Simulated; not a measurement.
AgNO$_{3}$:
```cif
data_AgNO3
_chemical_formula_sum 'Ag1 N1 O3'
_space_group_name_H-M_alt 'P 1'
_space_group_IT_number 1
_cell_length_a 3.97365
_cell_length_b 3.97365
_cell_length_c 3.97365
_cell_angle_alpha 79.322
_cell_angle_beta 79.322
_cell_angle_gamma 79.322
loop_
_space_group_symop_operation_xyz
  'x, y, z'
loop_
_atom_site_label
_atom_site_type_symbol
_atom_site_fract_x
_atom_site_fract_y
_atom_site_fract_z
_atom_site_occupancy
Ag1 Ag 0.99376 0.99376 0.99376 1
N1 N 0.57507 0.57507 0.57507 1
O1 O 0.43480 0.43480 0.86295 1
O2 O 0.86295 0.43480 0.43480 1
O3 O 0.43480 0.86295 0.43480 1
```

This is the r²SCAN+D4-relaxed structure.

All from r²SCAN+D4 in a plane-wave PAW code, unless another level is named. Estimate the Bader charges.

Ag +0.80, N +0.87, O -0.56 e.

Space group R3m. The first step of the workflow began from a Materials Project structure, measured or hypothetical; the Crystallography Open Database files this formula in space group No. 160, but the cells were not matched. Whether it is the stable phase at ambient conditions was not checked. The cell was relaxed with r²SCAN+D4 under the symmetry of its start; whether a distortion lowers the energy is not shown. The run is not spin-polarised.

Potentials: the later of the program's two PAW sets.
